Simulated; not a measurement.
Question: ZrO₂ in space group Pca2_1 (No. 29; Zr on 4a, O on 4a, O on 4a) is relaxed with DFT-HSE06 with PAW potentials. What lattice parameters of the conventional cell result?

Answer: a = 5.268 Å, b = 5.058 Å, c = 5.083 Å.

Question: Give the free coordinates with the occupied sites.

Answer: In one choice of origin and axes:

| atom | site | symmetry | x | y | z |
|---|---|---|---|---|---|
| Zr | 4a | 1 | 0.0309 | 0.2661 | 0.2499 |
| O | 4a | 1 | 0.3645 | 0.0663 | 0.3947 |
| O | 4a | 1 | 0.2287 | 0.5350 | 0.4994 |

Question: Is it a metal or does it have a gap at this level?

Answer: A gap of 5.54 eV, indirect.

Symmetry was held in the HSE06 relaxation. No spin polarisation was allowed. The hybrid was solved on a coarse mesh, the path and, where they were found, the r²SCAN edge points; its band edges are the extreme levels among these. Scalar-relativistic: spin–orbit coupling is off unless named, which matters more the heavier the elements.

Potentials: the later of the program's two PAW sets.
